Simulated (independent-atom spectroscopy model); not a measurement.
**Electron backscattering and penetration of K₄Ti₄I₁₂O**

Material: K₄Ti₄I₁₂O, density 4.028 g/cm³ (from a DFT-relaxed cell). Monte Carlo simulation with 6000 electron tracks, free-atom Dirac elastic cross sections and the Joy-Luo stopping power; no straggling, secondaries or channelling.

Beam tilt 70° from the normal.

```tsv
beam (keV)	backscatter coefficient	mean exit energy / beam energy	depth holding 99 % of tracks (nm)	median deposition depth (nm)	radius holding 90 % of exits (nm)
3	0.60	0.79	110	23	66
7	0.62	0.81	390	91	230
30	0.64	0.85	4100	1000	2200
```

Run: 0.74 s of CPU time on 1 thread of Intel(R) Xeon(R) Processor @ 2.60GHz (shared host), peak memory 0.87 GiB.
